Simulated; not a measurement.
A starting guess for HfGe:

```xyz
2
Lattice="3.7169 0.0000 0.0000 -1.8585 3.2189 0.0000 0.0000 0.0000 3.6275" Properties=species:S:1:pos:R:3 pbc="T T T"
Hf     0.0000     0.0000     0.0000
Ge     1.8585     1.0730     1.8138
```

Problem. What pressure does PBE in a plane-wave PAW code find here?

Solution. -4.3 GPa.

Problem. Cell and atoms are relaxed under the start's symmetry. What changes?

Solution. The volume shrinks by 11.2 % and the energy changes by -170 meV/atom; space group P-6m2. Structure at the end of this first relaxation, on a coarse k-mesh:
```xyz
2
Lattice="3.1758 0.0000 0.0000 -1.5879 2.7503 0.0000 0.0000 0.0000 4.4117" Properties=species:S:1:pos:R:3 pbc="T T T"
Hf     0.0000     0.0000     0.0000
Ge     1.5879     0.9168     2.2059
```

The cell is a constructed one: a structure type filled with these elements; neither database checked (COD, Materials Project) lists it. Its standing as an ambient phase is unchecked. Symmetry was held in the PBE relaxation; whether a distortion lowers the energy is not shown. The run is not spin-polarised. Scalar-relativistic: spin–orbit coupling is off unless named, which matters more the heavier the elements.

Potentials: the later of the program's two PAW sets.
